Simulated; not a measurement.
## How settings move the G0W0 gap of Sr2SeS (ordering on rocksalt)

Sr2SeS, ordered on the rocksalt lattice (P4/mmm) with 4 atoms a cell, relaxed with r2SCAN; one-shot G0W0 without spin-orbit coupling. The cell comes from a prototype generator: it can be a known phase or a hypothetical one. Spin polarisation is off.

Space group P4/mmm (No. 123). a = 4.358 Å, b = 4.358 Å, c = 6.163 Å, α = 90.00°, β = 90.00°, γ = 90.00°
```
atom  site  symmetry       x       y       z
   S    1a     4/mmm  0.0000  0.0000  0.0000
  Sr    1b     4/mmm  0.0000  0.0000  0.5000
  Se    1d     4/mmm  0.5000  0.5000  0.5000
  Sr    1c     4/mmm  0.5000  0.5000  0.0000
```

Gaps are read over the mesh points alone. G0W0 here is at a finite number of bands, screening cutoff and k mesh, not at the basis limit.

| start | potentials | frequency model | mesh | empty bands | screening cutoff (eV) | Kohn-Sham gap (eV) | G0W0 gap (eV) | rough cost |
| --- | --- | --- | --- | --- | --- | --- | --- | --- |
| PBE | PAW | contour deformation | 4×4×2 | 190 | 80 | 2.34 | 3.54 | 80 core-seconds |
| PBE | PAW | contour deformation | 4×4×2 | 440 | 140 | 2.34 | 3.70 | 7 core-minutes |
| PBE | PAW | contour deformation | 4×4×2 | 808 | 210 | 2.34 | 3.77 | 40 core-minutes |
| HSE06 | PAW | contour deformation | 4×4×2 | 440 | 140 | 3.25 | 4.14 | 19 core-minutes |
| LDA | PAW | contour deformation | 4×4×2 | 440 | 140 | 2.15 | 3.61 | 7 core-minutes |
| r2SCAN | PAW | contour deformation | 4×4×2 | 440 | 140 | 2.77 | 3.95 | 8 core-minutes |
| PBE | PAW | Godby-Needs pole | 4×4×2 | 440 | 140 | 2.34 | 3.66 | 7 core-minutes |
| PBE | PAW | contour deformation | 4×4×4 | 190 | 80 | 2.34 | 3.58 | 2.7 core-minutes |
| PBE | norm-conserving | contour deformation | 4×4×2 | 440 | 140 | 2.34 | 3.70 | 15 core-minutes |

Over the mesh points the PBE gap of 2.34 eV becomes a quasiparticle gap of 3.77 eV (direct at Γ), a change of +1.43 eV. Renormalisation factors Z lie between 0.75 and 0.81.

Raising bands and cutoff together moves the gap by +0.16 eV (80 to 140 eV), then +0.07 eV (140 to 210 eV); the last step is still large, so the basis limit isn't reached. Starting from HSE06 (3.25 eV against PBE's 2.34 eV) gives 4.14 eV, +0.44 eV from G0W0@PBE at the same screening cutoff. Starting from LDA (2.15 eV against PBE's 2.34 eV) gives 3.61 eV, -0.09 eV from G0W0@PBE at the same screening cutoff. Starting from r2SCAN (2.77 eV against PBE's 2.34 eV) gives 3.95 eV, +0.25 eV from G0W0@PBE at the same screening cutoff. The Godby-Needs plasmon pole differs from contour deformation by -0.04 eV. A 4×4×4 mesh in place of 4×4×2 changes the opening over PBE by +0.04 eV (the gap on the mesh by +0.04 eV). Norm-conserving potentials (wave cutoff 1170 eV against 420 eV) shift the quasiparticle gap by 0.00 eV and the PBE gap by 0.00 eV. r2SCAN runs take a wave cutoff of 500 eV.

Hardware for the timed runs behind this: 2 threads of Arm Neoverse V1. The hosts were shared with other jobs. The program was a development build.
